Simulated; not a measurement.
# NdAg₃ (AuCu3-type structure)

The computed numbers are results of PBE, scalar-relativistic (collinear spin) in a plane-wave PAW code at 420 eV, Γ-centred 8×8×8 mesh, 0.05 eV Gaussian smearing. The datasets are the program's generated set soft_2.

```yaml
crystal:
  lattice:
    - [4.53396, 0.00000, 0.00000]
    - [0.00000, 4.53396, 0.00000]
    - [0.00000, 0.00000, 4.53396]
  atoms:
    - { symbol: Nd, position: [0.00000, 0.00000, 0.00000] }
    - { symbol: Ag, position: [0.00000, 0.50000, 0.50000] }
    - { symbol: Ag, position: [0.50000, 0.50000, 0.00000] }
    - { symbol: Ag, position: [0.50000, 0.00000, 0.50000] }
```

The structure was built from a prototype; whether the compound forms in it isn't claimed.

Magnetic state: ferromagnetic, site spin moments Nd 3.41 μB.

Which orbitals carry the states at the Fermi level, and how many states are there?

Within 0.1 eV of it: Nd 4f 62 %, Nd 5d 19 %, Ag 5s 12 % (shares among the projected shells). The density of states at the Fermi level is about 4.9 states/eV per cell, averaged over 0.3 eV.

Density of states (tetrahedra, averaged over 0.4 eV; states/eV per cell of 4 atoms; energy in eV from the Fermi level; projections on Löwdin-orthogonalised atomic orbitals, summed over sites):

```tsv
E	total	Ag 4d up	Ag 4d down	Nd 4f up	Nd 4f down	Nd 5d up	Ag 5s
-6.05	0.1	0.0	0.0	0.0	0.0	0.0	0.0
-5.65	0.4	0.0	0.0	0.0	0.0	0.0	0.2
-5.25	11.9	5.3	4.8	0.0	0.0	0.3	0.8
-4.85	19.9	8.9	9.3	0.0	0.0	0.3	0.7
-4.45	18.6	8.9	8.9	0.0	0.0	0.1	0.3
-4.05	18.0	8.5	8.7	0.0	0.0	0.1	0.4
-3.65	8.4	3.8	3.8	0.0	0.0	0.1	0.5
-3.25	1.9	0.3	0.4	0.0	0.0	0.2	0.6
-2.85	0.7	0.1	0.1	0.0	0.0	0.1	0.3
-2.45	0.8	0.1	0.1	0.0	0.0	0.1	0.3
-2.05	1.1	0.1	0.1	0.0	0.0	0.2	0.4
-1.65	1.2	0.1	0.1	0.0	0.0	0.2	0.4
-1.25	1.0	0.1	0.1	0.0	0.0	0.1	0.3
-0.85	1.4	0.1	0.1	0.3	0.0	0.2	0.5
-0.45	9.1	0.2	0.2	6.6	0.0	0.4	1.0
-0.05	4.8	0.1	0.1	2.7	0.0	0.5	0.6
0.35	4.3	0.1	0.1	1.6	0.0	0.9	0.4
0.75	9.1	0.2	0.1	5.8	0.1	1.4	0.2
1.15	4.6	0.1	0.1	0.2	0.2	1.5	0.2
1.55	2.6	0.0	0.1	0.0	0.5	0.7	0.0
1.95	8.3	0.0	0.1	0.0	6.9	0.4	0.0
2.35	5.0	0.0	0.0	0.0	3.9	0.3	0.1
2.75	6.2	0.0	0.0	0.0	5.1	0.3	0.0
3.15	1.9	0.0	0.0	0.0	0.3	0.6	0.1
3.55	1.9	0.0	0.0	0.0	0.1	0.9	0.1
3.95	3.0	0.0	0.0	0.0	0.0	0.5	0.2
```

Without a U the open 4f shell is pinned at the Fermi level, an artefact: in the real crystal it splits into occupied and empty levels away from it, and its large orbital moment is missing here. Spin–orbit coupling, which matters for such heavy elements, is left out. The run wasn't fully tested for a lower electronic state. Site moments are of spin, integrated over atomic spheres. The run holds 0.6 f electrons more on Nd than the trivalent ion has, so it is between trivalent and divalent here. In such compounds it is trivalent as a rule, so this state is likely an artefact, and the extra f charge swells the ion. No antiparallel order was tried.

The state of the open shells isn't shown to be the lowest, and forces and pressures are less sure for it.

Run time: the run behind this (4 atoms in its input, 3 SCF iterations) took 42 s on 2 threads of Arm Neoverse V2, with a peak memory of 0.96 GiB. Command: `dft run input.yaml --threads 2 --pin off --max-ram 2662MiB --backend cpu --events-out ev --progress --plain --runs-dir out`. The host was shared, and the program was a development build.
